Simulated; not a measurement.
## Is this Zn2CdSe stable against decomposition?

These are results of an electronic-structure code, DFT PBE, scalar-relativistic, plane waves, PAW, not measurements. Settings: cutoff 420 eV, Γ-centred meshes spaced at most about 0.3 Å⁻¹, and about 0.25 Å⁻¹ or finer for metals (2π included), Gaussian smearing. No spin polarisation.

The zero of energy is the elements' standard structures at the same level; no fitted shifts are applied.

These are static total energies at zero pressure. The reference form of Se is held partly by dispersion forces, which this level lacks.

The competitors are the elements and 9 reference phases of this chemical system (from databases or known types, among them CdSe, CdSe2, Zn3Cd, Zn3CdSe4, Zn4CdSe5, ZnCd3Se4, ZnCdSe2, ZnSe), relaxed at the same level; other known phases may be missing.

The candidate was reached from: random cell.

```cif
data_structure
_symmetry_space_group_name_H-M 'P6/mmm'
_symmetry_Int_Tables_number 191
_cell_length_a 2.8798
_cell_length_b 2.8798
_cell_length_c 11.4788
_cell_angle_alpha 90.000
_cell_angle_beta 90.000
_cell_angle_gamma 120.000
_cell_volume 82.44
loop_
_atom_site_label
_atom_site_type_symbol
_atom_site_symmetry_multiplicity
_atom_site_Wyckoff_symbol
_atom_site_fract_x
_atom_site_fract_y
_atom_site_fract_z
_atom_site_occupancy
Zn1 Zn 2 e 0.00000 0.00000 0.23837 1
Cd1 Cd 1 b 0.00000 0.00000 0.50000 1
Se1 Se 1 a 0.00000 0.00000 0.00000 1
```

Task: Where does it stand against these competitors?

Result: Not stable. Its formation energy is 0.181 eV/atom. The lowest competing mixture at this composition is this:

| phase | space group | source | share of atoms | ΔE_f (eV/atom) |
| --- | --- | --- | --- | --- |
| Zn | - | element | 0.2500 | -0.0039 |
| Cd | - | element | 0.2500 | -0.0060 |
| ZnSe | F-43m (No. 216) | Materials Project | 0.5000 | -0.713 |

The lowest database cells of Zn (-0.0039) and Cd (-0.0060) lie slightly below the reference, hence the non-zero entries.

The mixture lies at -0.359 eV/atom, and the candidate lies 0.54 eV/atom above it. The candidate matches no cell in the subsets of the Crystallography Open Database and the Materials Project at hand. The margin is far too high for a likely synthesis.
